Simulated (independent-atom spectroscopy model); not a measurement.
# X-ray reflectivity of Pt / CuO / MoSe₂ / CdTe / MgO

Model calculation of the specular X-ray reflectivity by Parratt recursion with Névot-Croce roughness and Henke factors; no beam divergence or background; θ is the grazing angle of incidence, not 2θ. Photon energy 17479.3 eV; layers from the top.

```
layer  density (g/cm³)  thickness (nm)  roughness of its top (nm)
   Pt            19.52            9.85                       0.36
  CuO             6.21            2.17                       0.18
MoSe₂             5.92            3.77                       0.71
 CdTe             5.55            6.89                       0.78
  MgO             3.58       substrate                       0.85
```

(θ (°), log₁₀ R): (0.070, -0.03), (0.090, -0.04), (0.110, -0.04), (0.130, -0.05), (0.150, -0.07), (0.170, -0.08), (0.190, -0.11), (0.210, -0.14), (0.230, -0.18), (0.250, -0.26), (0.270, -0.41), (0.290, -0.67), (0.310, -1.12), (0.330, -1.73), (0.350, -1.67), (0.370, -1.44), (0.390, -1.41), (0.410, -1.51), (0.430, -1.70), (0.450, -2.00), (0.470, -2.47), (0.490, -2.94), (0.510, -2.66), (0.530, -2.37), (0.550, -2.25), (0.570, -2.24), (0.590, -2.30), (0.610, -2.45), (0.630, -2.72), (0.650, -3.19), (0.670, -3.90), (0.690, -3.57), (0.710, -3.14), (0.730, -2.93), (0.750, -2.84), (0.770, -2.85), (0.790, -2.95), (0.810, -3.16), (0.830, -3.51), (0.850, -4.14), (0.870, -4.88), (0.890, -4.05), (0.910, -3.64), (0.930, -3.44), (0.950, -3.37), (0.970, -3.39), (0.990, -3.51), (1.010, -3.72), (1.030, -4.09), (1.050, -4.82), (1.070, -5.88), (1.090, -4.53), (1.110, -4.11), (1.130, -3.92), (1.150, -3.85), (1.170, -3.87), (1.190, -3.98), (1.210, -4.19), (1.230, -4.54), (1.250, -5.20)

The reflectivity stays below one half from 0.27° on. Away from its ends the grid shows 5 minima deeper than 0.02 in log₁₀ R, and log₁₀ R is -5.2 at 1.25°.
